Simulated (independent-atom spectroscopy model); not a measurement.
# ZnCoP₂O₇: calculated X-ray and electron spectroscopy data

Density 3.825 g/cm³ (from a DFT-relaxed cell); formula mass 298 g/mol; mass fractions Zn 21.9 %, Co 19.8 %, P 20.8 %, O 37.5 %.

**Photoelectron survey.** Simulated survey. Each area is atoms × Dirac-Hartree-Slater cross section × dipole angular factor (unpolarised light) × TPP-2M mean free path, with flat transmission and tabulated elemental binding energies, so there are no chemical shifts. The TPP-2M gap parameter is set to 0, which shortens the paths if the solid is an insulator. The tabulated P 2p energy lies about 5 eV above that of elemental phosphorus, near the values of phosphates. At this photon energy non-dipole terms are ignored and TPP-2M is extrapolated. Listed are full shells bound by more than 14 eV, with kinetic energy above 150 eV and area above 1 % of the strongest (a doublet is listed only if both partners pass the cuts on binding and kinetic energy, and then whole if its stronger partner passes 1 %); Auger lines and the 2s levels of N, O and F are left out, and shallow levels are bands in real solids.

Conditions: photon energy 2984.3 eV, 60° between source and analyser.

```csv
binding energy (eV),assignment,relative intensity
16.2,P 3s,1.4
58.9,Co 3p3/2,6.2
59.9,Co 3p1/2,3.3
88.6,Zn 3p3/2,9.8
91.4,Zn 3p1/2,5.2
101.0,Co 3s,6.6
135.3,P 2p3/2,4.8
136.2,P 2p1/2,2.5
139.8,Zn 3s,8.7
189.3,P 2s,15.0
532.0,O 1s,82.3
778.1,Co 2p3/2,42.7
793.2,Co 2p1/2,22.4
925.1,Co 2s,33.7
1021.8,Zn 2p3/2,63.9
1044.9,Zn 2p1/2,33.4
1196.2,Zn 2s,38.9
2145.5,P 1s,100.0
```

**Core-loss edges.** Simulated for a thin specimen: atoms × partial cross section (first Born approximation, Dirac-Hartree-Slater continuum), single scattering, no white lines or giant resonances. The tabulated P 2p energy lies about 5 eV above that of elemental phosphorus, near the values of phosphates. Listed are K, p, d and f edges from 35 to 3200 eV; where a pair is split by more than 0.35 of the window only the lower edge is given, and overlap of windows is ignored.

Conditions: 200 keV beam, collection semi-angle 10 mrad, window 100 eV.

| edge (eV) | assignment | relative intensity | cross section (b) |
| --- | --- | --- | --- |
| 59 | Co M2,3 | 23.8 | 27900 |
| 89 | Zn M2,3 | 14.3 | 16800 |
| 135 | P L2,3 | 100.0 | 58600 |
| 532 | O K | 7.9 | 1320 |
| 778 | Co L2,3 | 1.5 | 1790 |
| 1022 | Zn L2,3 | 0.78 | 915 |
| 2146 | P K | 0.057 | 33.6 |
